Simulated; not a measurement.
# CmPt (CsCl-type structure)

Computed with an electronic-structure code (plane waves, PAW, 500 eV cutoff): r²SCAN, scalar-relativistic, collinear spin, Γ-centred 10×10×10 mesh, 0.05 eV Gaussian smearing; PAW files: the program's generated set soft_2.

```xyz
2
Lattice="3.5430 0.0000 0.0000 0.0000 3.5430 0.0000 0.0000 0.0000 3.5430" Properties=species:S:1:pos:R:3 pbc="T T T"
Cm    0.0000    0.0000    0.0000
Pt    1.7715    1.7715    1.7715
```

The start was a prototype's sites filled with these elements, not a measured cell.

Magnetic state: ferromagnetic, site spin moments Cm 6.88 μB.

Cell and atoms are those of this level's equilibrium.

Path: Γ–X–M–Γ–R–X | R–M, with Γ = (0.000, 0.000, 0.000), X = (0.000, 0.500, 0.000), M = (0.500, 0.500, 0.000), R = (0.500, 0.500, 0.500) in reciprocal vectors of the calculation's cell.

Problem. Is it a metal or an insulator, and if it has a gap, where are the band edges on this path?

Solution. A metal: bands cross the Fermi level.

Bands as a text map, energy in eV from the Fermi level (dashes), each leg drawn with the same width, + spin up, o spin down, # both:
```
  3.71 |   +     o +oo oo o     o+       +     ++ o  
  3.43 |     o        o  o      ++     +  o        oo
  3.14 |        oo#ooooo +++                     + oo
  2.86 |ooo + ooo o     ooooooooo  +     o o         
  2.57 |  oo         o o   o         +   oo   +   #  
  2.29 |   o + o #++#++++      ++o      o #o     o ++
  2.00 |   oooooo#oo#ooooooo   oo oooooo#oooo#ooooooo
  1.71 |oo#ooo###oo# +++####oooo#ooo+ ooooo#+   ooo++
  1.43 |##o#o     oooooooooo####  ooooooo#+ ooooooooo
  1.14 |  #o ooooo  o+  ooo#   oooo       oo    o +  
  0.86 |   ++     +  oo#o #      +    oo++     o   oo
  0.57 |    #        o   o                        o  
  0.29 |         +  #   ++        oo o +      o  #   
  0.00 |-----#--------------------+---o---+-----o----
 -0.29 |      +++  o                       +         
 -0.57 |           +               oo #o    oo o+    
 -0.86 |      #                      o  o            
 -1.14 |       ++ o                + #++  ++  o+     
 -1.43 |       oo#+  o#             o +++#oooo#######
 -1.71 |         oo##+ #            o#ooo   o#+      
 -2.00 |     +++++   ###+          o+    + ++########
 -2.29 |    + ++++  +   o+++   +   # o    #+ +       
 -2.57 |   +++  #+ +o   # +   + +  + +   ++          
 -2.86 |o###oo###++o    +#o##o##++#   ##+++#  o      
 -3.14 |+  o##oooo ++    ####+ooo#  oooo##oooo+      
 -3.43 |+  + #++#+##++++###+ +  ####+#+#++++++##+++++
 -3.71 |+++++++ +#++#####+#+++++##+#++#+#+# +++######
 -4.00 |   +#++##o++++++++++   + o#++ +#+###++ +#++++
        Γ      X      M      Γ      R      XR       M
```

Without a U the 5f levels of Cm lie too near the Fermi level, so their share of the states there, and what hangs on it, is overstated. No spin–orbit coupling, a notable omission for heavy elements. The run wasn't fully tested for a lower electronic state. Site moments are of spin, integrated over atomic spheres. The moments were started parallel, and the real magnetic order may be another.

Cost: the run behind this (2 atoms in its input, 2 SCF iterations) took 43 s of wall time on 2 threads (processor not recorded). The program was a development build.
